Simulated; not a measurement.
GaNi₃C (anti-perovskite, space group No. 221) at seven volumes, the unnamed program at the r²SCAN level (PAW), scaled uniformly. One row is withheld.

```
V (Å³/atom)  P (GPa)
-----------  -------
9.571          25.18
9.886          15.35
10.202          7.03
10.517          0.00
10.833         -5.95
11.148        -10.97
11.464             ?
```

Q: Fit the shown pressures and predict the withheld one.

A: Third-order Birch–Murnaghan: P = (3/2)B₀(x^(7/2) − x^(5/2))[1 + (3/4)(B′ − 4)(x − 1)] with x = (V₀/V)^(2/3). Least squares on the six rows gives V₀ = 10.517 Å³/atom, B₀ = 215.2 GPa, B′ = 4.57. At V = 11.464, x = 0.9441 and P = -15.24 GPa. The run itself gave -15.20 GPa.

Space group Pm-3m (anti-perovskite). The cell is a constructed one: a structure type filled with these elements; the Crystallography Open Database copy checked does not list it. Whether it is the stable phase at ambient conditions was not checked. The cell was relaxed with r²SCAN under the symmetry of its start; its stability against distortions is not shown here. The workflow began spin-polarised and lost its moments.

Potentials: the earlier of the program's two PAW sets. The files were generated under PBE; for other functionals the program regenerates the frozen cores, and for LDA and PBEsol the local potential too.
